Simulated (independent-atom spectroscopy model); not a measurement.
Calculated thin-foil intensities (RBEB ionisation, xraylib yields and rates) for an ideal detector. Only a fixed set of main lines is modelled (Kα, Kβ; from Sc Lℓ, Lη, Lα, Lβ1-4,6,15, Lγ1-3; from Gd Mα and Mβ, which are rough), and Siegbahn partners within 80 eV are merged at their weighted mean. Lines under 0.5 % are left out. Conditions: 120 keV beam, spectrum up to 40 keV.

Q: Every element of the compound shows at least one peak. Which elements are present, and in what ratio?

| energy (keV) | relative intensity |
| --- | --- |
| 0.678 | 2.9 |
| 0.693 | 0.76 |
| 0.776 | 32.7 |
| 0.791 | 9.4 |
| 0.866 | 1.8 |
| 1.185 | 21.4 |
| 1.217 | 8.6 |
| 1.740 | 100.0 |
| 1.836 | 2.8 |
| 5.362 | 1.4 |
| 6.054 | 34.3 |
| 6.687 | 2.9 |
| 6.713 | 15.3 |
| 6.832 | 4.2 |
| 6.925 | 36.1 |
| 7.102 | 5.8 |
| 7.649 | 4.9 |
| 7.790 | 2.7 |
| 8.098 | 1.7 |

In this model the signal per atom, relative to the largest, is 1.00 for the peak at 6.925, 0.951 for the peak at 6.054, 0.924 for the peak at 1.740.

A: GdCoSi₃. Assignments: 0.678 Co Lℓ, 0.693 Co Lη, 0.776 Co Lα1,2, 0.791 Co Lβ1, 0.866 Co Lβ3,4, 1.185 Gd Mα1,2, 1.217 Gd Mβ, 1.740 Si Kα1,2, 1.836 Si Kβ1,3, 5.362 Gd Lℓ, 6.054 Gd Lα1,2, 6.687 Gd Lβ4, 6.713 Gd Lβ1, 6.832 Gd Lβ3, 6.925 Co Kα1,2, 7.102 Gd Lβ2,15, 7.649 Co Kβ1,3, 7.790 Gd Lγ1, 8.098 Gd Lγ2,3. Intensity over signal per atom gives Co 36.1/1.00 ≈ 36, Gd 34.3/0.951 ≈ 36, Si 100.0/0.924 ≈ 110, in the ratio 1 : 1 : 3.
